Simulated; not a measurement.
CaTaO3:
```xyz
5
Lattice="4.0069 0.0000 0.0000 0.0000 4.0069 0.0000 0.0000 0.0000 3.9988" Properties=species:S:1:pos:R:3 pbc="T T T"
Ta     2.0034     2.0034     2.1101
Ca     0.0000     0.0000     0.4653
O      0.0000     2.0034     2.0431
O      2.0034     0.0000     2.0431
O      2.0034     2.0034     0.0971
```

Relaxed with r²SCAN. Special points in fractions of this cell's reciprocal vectors: Γ (0.000, 0.000, 0.000); X (0.000, 0.500, 0.000); M (0.500, 0.500, 0.000); Z (0.000, 0.000, 0.500); R (0.000, 0.500, 0.500); A (0.500, 0.500, 0.500).

**Question.** List the band energies nearest the Fermi level at these points for r²SCAN in a plane-wave PAW code.

**Answer.** In eV from the Fermi level; about four levels below and three above (degenerate sets whole), none deeper than 8.9 eV; points with the same levels are listed once.

```json
[
 {"k": "Γ", "below": "-5.22 -1.39 -1.07 -1.07", "above": "0.49 1.12 1.31"},
 {"k": "X", "below": "-6.33 -5.42 -5.39 -0.85", "above": "1.21 1.50 2.10"},
 {"k": "M", "below": "-6.47 -6.47 -5.97 -5.01", "above": "1.64 1.64 1.79"},
 {"k": "Z", "below": "-6.53 -5.49 -5.49 -1.04", "above": "1.71 1.71 2.29"},
 {"k": "R", "below": "-6.61 -6.52 -6.05 -4.74", "above": "1.62 1.70 2.02"},
 {"k": "A", "below": "-4.95 -4.73 -4.73", "above": "1.83 1.88 1.88"}
]
```

Space group P4mm. The start of the workflow was typed in or built on a structure type; neither database checked (COD, Materials Project) lists it. Whether it is the stable phase at ambient conditions was not checked. Symmetry was held in the r²SCAN relaxation; whether a distortion lowers the energy is not shown. The run is not spin-polarised. The volume moved by -22 % from the start of the relaxation. With an odd number of electrons in the cell and no spin polarisation, the count alone makes it a metal. Spin–orbit coupling is left out wherever it is not named.

Potentials: the earlier of the program's two PAW sets. The files were generated under PBE; for other functionals the program regenerates the frozen cores, and for LDA and PBEsol the local potential too.
